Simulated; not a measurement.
Sn:
```yaml
crystal:
  lattice:
    - [2.92696, 0.00000, 0.00000]
    - [0.00000, 2.92696, 0.00000]
    - [0.00000, 0.00000, 26.00000]
  atoms:
    - { symbol: Sn, position: [0.00000, 0.00000, 0.50000] }
```
The layer is periodic in x and y and isolated along z.

Relaxed with r²SCAN+D4.

Q: Tabulate the total density of states from r²SCAN+D4 in a plane-wave PAW code.

A: States/eV per cell of 1 atom, means over 0.25 eV bins, energy of the bin centre from the Fermi level.

| E (eV) | total |
|---|---|
| -7.90 | 0.33 |
| -7.65 | 0.34 |
| -7.40 | 0.34 |
| -7.15 | 0.35 |
| -6.90 | 0.36 |
| -6.65 | 0.39 |
| -6.40 | 0.48 |
| -6.15 | 0.41 |
| -5.90 | 0.30 |
| -5.65 | 0.25 |
| -5.40 | 0.21 |
| -5.15 | 0.19 |
| -4.90 | 0.16 |
| -4.65 | 0.14 |
| -4.40 | 0.12 |
| -4.15 | 0.12 |
| -3.90 | 0.30 |
| -3.65 | 0.30 |
| -3.40 | 0.31 |
| -3.15 | 0.30 |
| -2.90 | 0.31 |
| -2.65 | 0.31 |
| -2.40 | 0.38 |
| -2.15 | 0.65 |
| -1.90 | 0.65 |
| -1.65 | 0.67 |
| -1.40 | 0.72 |
| -1.15 | 0.82 |
| -0.90 | 0.71 |
| -0.65 | 0.69 |
| -0.40 | 0.60 |
| -0.15 | 0.66 |
| 0.10 | 0.67 |
| 0.35 | 0.67 |
| 0.60 | 0.71 |
| 0.85 | 0.70 |
| 1.10 | 0.89 |
| 1.35 | 0.68 |
| 1.60 | 0.60 |
| 1.85 | 0.58 |
| 2.10 | 0.48 |
| 2.35 | 0.49 |
| 2.60 | 0.46 |
| 2.85 | 0.41 |
| 3.10 | 0.43 |
| 3.35 | 0.50 |
| 3.60 | 0.79 |
| 3.85 | 0.70 |
| 4.10 | 0.58 |

Space group P4/mmm (flat square-type). The layer was typed in or built on a layer type; whether it exists free-standing was not checked. It is flat by the symmetry kept. Symmetry was held in the r²SCAN+D4 relaxation; whether a distortion lowers the energy is not shown. The pairwise dispersion correction was not fitted to metals. Scalar-relativistic: spin–orbit coupling is off unless named, which matters more the heavier the elements.

Potentials: the later of the program's two PAW sets.
